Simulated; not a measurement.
HfO2 (space group Pnma)

```yaml
crystal:
  lattice:
    - [5.48554, 0.00000, 0.00000]
    - [0.00000, 3.25577, 0.00000]
    - [0.00000, 0.00000, 6.39680]
  atoms:
    - { symbol: Hf, position: [0.75433, 0.25000, 0.11333] }
    - { symbol: Hf, position: [0.24567, 0.75000, 0.88667] }
    - { symbol: Hf, position: [0.74567, 0.75000, 0.61333] }
    - { symbol: Hf, position: [0.25433, 0.25000, 0.38667] }
    - { symbol: O, position: [0.97496, 0.75000, 0.33855] }
    - { symbol: O, position: [0.02504, 0.25000, 0.66145] }
    - { symbol: O, position: [0.52504, 0.25000, 0.83855] }
    - { symbol: O, position: [0.47496, 0.75000, 0.16145] }
    - { symbol: O, position: [0.85930, 0.75000, 0.92657] }
    - { symbol: O, position: [0.14070, 0.25000, 0.07343] }
    - { symbol: O, position: [0.64070, 0.25000, 0.42657] }
    - { symbol: O, position: [0.35930, 0.75000, 0.57343] }
```

The slice is a (001) plane (indices of the conventional cell) through the point (0.141, 0.250, 0.073) (fractional), spanned by u = [010] and v = [100] in vectors of this cell: u (3.26 Å) and v (5.49 Å, at 90° to u). It covers one period; positions are fractions (u, v).

The numbers are results of LDA (plane waves to 420 eV, PAW, scalar-relativistic), not measurements. k mesh 5×8×4. These are valence fields of a PAW run, semicore shells included where kept as valence: close to a nucleus they are smooth pseudo fields. HfO2 is run without spin polarisation. HfO2 was relaxed with its symmetry unable to fall. Spin-orbit coupling is left out, though Hf is heavy. This structure of HfO2 comes from the Materials Project and wasn't matched to a measured cell, so whether it has been observed is unchecked; the measured ambient cells at hand have space group No. 14 or 225.

Question: Predict the map of the valence electron density on the slice.

Answer: 
```
|765310001356|
|554210001245|
|432111111123|
|332111111123|
|553222222235|
|876322222367|
|997422222479|
|997521112579|
|986421112468|
|764212221246|
|432223332223|
|111234443211|
|001235553210|
|001235553210|
|000134443100|
|111123332111|
|332112221123|
|554211111245|
|765321112356|
|775320002357|
```
Scale: ten equal steps from -1.05 (start of '0') to 1.42 (end of '9'), in the order '0123456789'. Values: log₁₀ of the valence density in e/Å³. The map has 12 points along u (one character each, u = 0 at the left) and 20 along v (v = 0 in the bottom row). The scale is logarithmic, as a density can span decades between atoms and voids.
